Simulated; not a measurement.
input.yaml

```yaml
crystal:
  lattice:
    - [3.2955583706, -4.1936568097, -0.0289980657]
    - [3.2955583706, 4.1936568097, -0.0289980657]
    - [-1.0174607542, 0.0, 4.4272093823]
  atoms:
    - { symbol: Co, position: [0.6889859973, 0.3110140027, 0.5], spin: 2.78 }
    - { symbol: Co, position: [0.3110140027, 0.6889859973, 0.5], spin: 2.78 }
    - { symbol: P, position: [0.2175823583, 0.2175823583, 0.9064037034] }
    - { symbol: P, position: [0.7824176417, 0.7824176417, 0.0935962966] }
    - { symbol: O, position: [0.3787571243, 0.3787571243, 0.2131993728] }
    - { symbol: O, position: [0.6212428757, 0.6212428757, 0.7868006272] }
    - { symbol: O, position: [0.378549812, 0.073373838, 0.7214186251] }
    - { symbol: O, position: [0.926626162, 0.621450188, 0.2785813749] }
    - { symbol: O, position: [0.621450188, 0.926626162, 0.2785813749] }
    - { symbol: O, position: [0.073373838, 0.378549812, 0.7214186251] }
    - { symbol: O, position: [0.0, 0.0, 0.0] }
basis:
  ecutwfc: 420
kpoints:
  mp_grid: { grid: [8, 8, 8] }
  band_path:
    path:
      - [[0.0, 0.0, 0.0], [-0.5, 0.5, 0.0], [-0.5, 0.5, 0.5], [0.0, 0.0, 0.5], [0.0, 0.0, 0.0]]
      - [[-0.5, 0.0, 0.5], [0.0, 0.0, 0.0], [-0.5, 0.0, 0.0]]
    npoints: 10
hamiltonian:
  xc: pbe
scf:
  occupations: { method: gaussian, width: 0.02 }
  n_extra_bands: 27
output:
  forces: true
  stress: true
  eigenvalues: true
  populations: true
  dos: { projected: true, de: 0.02, nscf_kmesh: { grid: [12, 12, 12] } }
  bader: false
  write_density: true
  write_potential: true
  elf: true
  volumetric_format: npy
magnetization:
  spin_polarized: true
checkpoint:
  read: start.run
  write: ck
  compress: false
  write_wavefunctions: false
  write_every: 100000
```

Run as
```bash
dft run input.yaml --threads 2 --pin off --max-ram 5120MiB --backend cpu --events-out ev --progress --plain --runs-dir out
```

All numbers below come from DFT PBE, scalar-relativistic, plane waves, PAW.

From the run's log, abridged (iterations and final results):

```
SCF iter   1: F=—  HF=-15736.192533 eV  |F-HF|=—  |Δ(HF+E_count)|=         —  Δρ=5.61e-7 (↑4.14e-7 ↓5.61e-7) dr2=3.81e-10  dr2_m=9.25e-11  M=6.000 μB ∫|m|=6.056 μB  β_m=0.30  ethr=3.52e-7  ⟨swp⟩=4.8  Hψ=187513  notcnv=0
spin=Collinear: Resta preconditioning applied to the charge; magnetization (m = ρ↑ − ρ↓) channel mixes plain (no charge-response kernel on spin).
SCF iter   2: F=—  HF=-15736.192534 eV  |F-HF|=—  |Δ(HF+E_count)|=   1.22e-6  Δρ=1.87e-7 (↑1.87e-7 ↓1.59e-7) dr2=4.41e-11  dr2_m=1.13e-11  M=6.000 μB ∫|m|=6.056 μB  β_m=0.27  ethr=1.00e-12  ⟨swp⟩=13.5  Hψ=142906  notcnv=0
SCF iter   3: F=-15736.192534 eV  HF=-15736.192534 eV  |F-HF|=0.00e0  |Δ(HF+E_count)|=  5.46e-12  Δρ=1.33e-7 (↑1.33e-7 ↓1.29e-7) dr2=2.23e-11  dr2_m=8.26e-12  M=6.000 μB ∫|m|=6.056 μB  ethr=1.00e-12  ⟨swp⟩=4.2  Hψ=74198  notcnv=0
SCF 1 converged in 3 iterations: F = -15736.192534 eV  dr2 = 2.23e-11
Symmetry: 2 space group operations
k-points: 260 of 512
Initial wavefunctions: those read from a saved state, or passed on in memory by an earlier step or the calling program
SCF iter   1: F=—  HF=-15736.192534 eV  |F-HF|=—  |Δ(HF+E_count)|=         —  Δρ=1.33e-7 (↑1.33e-7 ↓1.29e-7) dr2=2.23e-11  dr2_m=8.26e-12  M=6.000 μB ∫|m|=6.056 μB  ethr=1.00e-12  ⟨swp⟩=1.0  Hψ=144405  notcnv=0
spin=Collinear: Resta preconditioning applied to the charge; magnetization (m = ρ↑ − ρ↓) channel mixes plain (no charge-response kernel on spin).
SCF iter   2: F=-15736.192534 eV  HF=-15736.192534 eV  |F-HF|=1.82e-11  |Δ(HF+E_count)|=  1.82e-11  Δρ=8.68e-8 (↑5.50e-8 ↓8.68e-8) dr2=2.01e-11  dr2_m=8.57e-13  M=6.000 μB ∫|m|=6.056 μB  ethr=1.00e-12  ⟨swp⟩=1.0  Hψ=98800  notcnv=0
SCF 2 converged in 2 iterations: F = -15736.192534 eV  dr2 = 2.01e-11
k-points: 150 of 512 (time reversal used)
SCF iter   1: F=—  HF=-15736.192534 eV  |F-HF|=—  |Δ(HF+E_count)|=         —  Δρ=1.33e-7 (↑1.33e-7 ↓1.29e-7) dr2=2.23e-11  dr2_m=8.26e-12  M=6.000 μB ∫|m|=6.056 μB  ethr=1.00e-12  ⟨swp⟩=1.0  Hψ=83278  notcnv=0
spin=Collinear: Resta preconditioning applied to the charge; magnetization (m = ρ↑ − ρ↓) channel mixes plain (no charge-response kernel on spin).
SCF iter   2: F=-15736.192534 eV  HF=-15736.192534 eV  |F-HF|=2.36e-11  |Δ(HF+E_count)|=  2.18e-11  Δρ=8.68e-8 (↑5.50e-8 ↓8.68e-8) dr2=2.01e-11  dr2_m=8.57e-13  M=6.000 μB ∫|m|=6.056 μB  ethr=1.00e-12  ⟨swp⟩=1.0  Hψ=57000  notcnv=0
SCF 3 converged in 2 iterations: F = -15736.192534 eV  dr2 = 2.01e-11
WARN: the run takes no state from an SCF along what the orbitals of the run's state read of its open shells (or to have them read: on a GPU, or by another smearing), with 2 of the crystal's symmetry operations given up: the memory left no room for the minimisation of its SCF, so that no field was tried
WARN: this result may not be the lowest state: it starts from a saved state, and a run that led to that state saw a lower one. See that run's warnings
SCF converged after 3 iterations
Magnetization: 6.0000 μB (46.0000 up, 40.0000 down)
Absolute magnetization: 6.0515 μB (∫|ρ↑−ρ↓|, with the PAW one-centre terms)
Spin contamination: 0.0074 ħ² per cell (⟨S²⟩ above its minimum at these occupations)
Per-site moments (μB) at R_I (Å): [(2.53147017, 0.85526536), (2.53147017, 0.85526536), (0.00660193, 0.63485697), (0.00660193, 0.63485697), (0.07813325, 0.63667982), (0.07813325, 0.63667982), (0.06589625, 0.63485697), (0.06589625, 0.63485697), (0.06589625, 0.63485697), (0.06589625, 0.63485697), (0.01213117, 0.65497994)]
Free energy (F): -15736.192534 eV
Harris-Foulkes:  -15736.192534 eV  (|F-HF|=0.00e0)
Internal energy: -15736.192534 eV  (E = F + TS)
E sigma→0 (E₀):  -15736.192534 eV
Fermi energy:    8.270519 eV
--- Per-component energies (eV) ---
  E_band       = -931.744122
  E_kinetic    = 2276.388787
  E_local      = -10965.140611  (includes V_loc(G=0)·N_el)
  E_nonlocal   = 1331.875421
  E_hartree    = 4431.776826
  E_xc         = -951.271764
  E_vxc        = -1182.461995  (∫ρ·V_xc dr)
  E_paw        = -5287.216664  (= ΣΔE_a)
  E_vpaw       = -1255.976898  (= ΣTr[D̂ρ^β])
  E_aug_tail   = 0.017648  (compensation charges beyond the density's cutoff)
  E_ewald      = -6572.622178
  E_smearing   =  0.000000  (= −TS)
--- Forces (eV/Å), atoms counted from 1 ---
  atom   1  Co     0.00000000    -0.00284119     0.00000000
  atom   2  Co     0.00000000     0.00284119     0.00000000
  atom   3  P     -0.00303737     0.00000000    -0.00280834
  atom   4  P      0.00303737     0.00000000     0.00280834
  atom   5  O      0.00068809     0.00000000     0.00088253
  atom   6  O     -0.00068809     0.00000000    -0.00088253
  atom   7  O      0.00102941     0.00026302    -0.00003478
  atom   8  O     -0.00102941     0.00026302     0.00003478
  atom   9  O     -0.00102941    -0.00026302     0.00003478
  atom  10  O      0.00102941    -0.00026302    -0.00003478
  atom  11  O      0.00000000     0.00000000     0.00000000
--- Stress (GPa, compression-positive) ---
       -0.000299       0.000000      -0.002622
        0.000000      -0.003332       0.000000
       -0.002610       0.000000      -0.000655
  P = ⅓ Tr σ = -0.0014 GPa (-0.014 kbar)
--- Band table (eV; the first three rows and the last of 300) ---
  k-point 0 ↑: bands = ["-88.6878", "-88.6873", "-52.3052", "-52.3037", "-52.0180", "-52.0127", "-51.5732", "-51.5730", "-15.0860", "-13.4617", "-12.6122", "-11.7068", "-11.6663", "-11.6491", "-11.4903", "-4.1930", "-1.8385", "-0.2408", "0.3407", "0.7003", "0.7270", "1.1848", "1.6189", "1.9758", "2.5442", "2.7153", "2.9871", "3.5419", "3.7863", "3.7925", "4.2420", "4.3427", "4.3828", "4.8994", "5.0243", "5.4270", "5.5236", "5.8280", "5.8680", "6.1410", "6.2088", "6.2311", "6.2487", "6.6677", "6.7134", "7.1015", "10.8963", "14.6610", "14.7451", "14.8361", "15.0035", "15.1118", "16.3230", "16.7028", "17.8725", "18.1694", "18.4173", "18.8787", "18.9452", "19.3906", "19.7581", "19.8392", "19.850 ...
  k-point 1 ↑: bands = ["-88.6878", "-88.6873", "-52.3052", "-52.3037", "-52.0180", "-52.0127", "-51.5732", "-51.5730", "-15.0684", "-13.4644", "-12.5986", "-11.7034", "-11.6979", "-11.6609", "-11.4978", "-4.2181", "-1.6965", "-0.3779", "0.4168", "0.4916", "1.0441", "1.1037", "1.6690", "1.9617", "2.5489", "2.7041", "3.0109", "3.3628", "3.7157", "3.8571", "4.2470", "4.2746", "4.3004", "4.8747", "5.1641", "5.3834", "5.3996", "5.7042", "5.9653", "6.1671", "6.2226", "6.2974", "6.3664", "6.6911", "6.6951", "7.1867", "11.1566", "14.5318", "14.6621", "14.8767", "15.1590", "15.2585", "16.2172", "16.6420", "17.8254", "17.9910", "18.1565", "18.5787", "19.0484", "19.1238", "19.7578", "20.0040", "20.211 ...
  k-point 2 ↑: bands = ["-88.6878", "-88.6873", "-52.3052", "-52.3037", "-52.0180", "-52.0127", "-51.5732", "-51.5730", "-15.0242", "-13.4724", "-12.5569", "-11.8349", "-11.6730", "-11.6549", "-11.5196", "-4.2764", "-1.3052", "-0.5937", "0.1807", "0.7365", "0.8638", "1.3746", "1.8189", "1.9730", "2.5084", "2.6414", "3.0417", "3.0910", "3.5368", "3.7415", "4.1487", "4.2238", "4.3392", "4.8365", "5.1487", "5.2089", "5.5396", "5.5671", "6.0224", "6.1610", "6.2581", "6.4612", "6.6119", "6.6696", "6.7663", "7.3726", "11.8114", "14.4262", "14.5149", "14.9347", "15.3014", "15.6421", "16.0241", "16.4727", "17.5092", "17.5346", "17.7314", "18.1311", "18.9907", "19.1425", "19.6338", "20.2190", "20.252 ...
  k-point 149 ↓: bands = ["-85.4702", "-85.4701", "-48.9793", "-48.9766", "-48.8332", "-48.8267", "-48.6428", "-48.6408", "-14.8440", "-13.4628", "-12.3610", "-11.7141", "-11.6095", "-11.5579", "-11.4705", "-4.1555", "-0.9034", "-0.8930", "0.1225", "0.7347", "1.1301", "1.6028", "1.8876", "2.8167", "2.8594", "3.1552", "3.5421", "3.6173", "4.1245", "4.1461", "4.5109", "4.7904", "5.1112", "5.5472", "5.5721", "5.5966", "7.6127", "7.7721", "7.8543", "8.0013", "8.4860", "8.8100", "9.0984", "9.5994", "9.6682", "9.8668", "13.7408", "13.8104", "13.8605", "15.5882", "16.0838", "16.0943", "16.2442", "16.4460", "16.4996", "17.0800", "17.5668", "17.6897", "18.1459", "19.1160", "20.4722", "20.7792", "21.0 ...
--- Löwdin populations: 11 sites ---
  site symbol q [e]    m [muB]
     0     Co     15.7382     2.6575
     1     Co     15.7382     2.6575
     2      P      2.8256     0.0141
     3      P      2.8256     0.0141
     4      O      6.8596     0.1170
     5      O      6.8596     0.1170
     6      O      6.8609     0.0970
     7      O      6.8609     0.0970
     8      O      6.8609     0.0970
     9      O      6.8609     0.0970
    10      O      6.7669     0.0143
  spilling = 0.010961 (of n_electrons = 86.000000)
```

Self-consistency was reached.

It took 6.5 min on 2 threads of Arm Neoverse V2, on a shared host, peak memory 3.4 GiB.

The run starts from the saved density of an earlier one, so iterations and time are fewer than from atoms.

Moments started parallel, and an antiferromagnetic order may lie lower.